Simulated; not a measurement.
ZnSe (wurtzite, P6_3mc), DFT-PBE with PAW potentials, all energies at zero smearing, with the estimated change up to a 700 eV cutoff added, with one set of potentials and settings (totals compare only within such a set). Cell of 4 atoms (2 Zn, 2 Se): -17579.061 eV.

| element | reference phase | E (eV/atom) |
|---|---|---|
| Zn | C2/m, 3 atoms in the cell | -3319.0295 |
| Se | P3_121, 3 atoms in the cell | -5469.0798 |

Formation energy per atom, worked out: (-17579.061 − 2×(-3319.0295) − 2×(-5469.0798))/4 = -0.711 eV/atom (-69 kJ per mol of atoms), at 0 K, without zero-point energy or fitted corrections.

The workflow started from a Materials Project entry (that database holds measured and hypothetical structures alike); the Crystallography Open Database files this formula in space group No. 186, but the cells were not matched. It is not the phase usual at ambient conditions (space group No. 216). Symmetry was held in the PBE relaxation; its stability against distortions is not shown here. The references are the lowest solids computed at this level, not always the standard phases.

Potentials: the later of the program's two PAW sets.
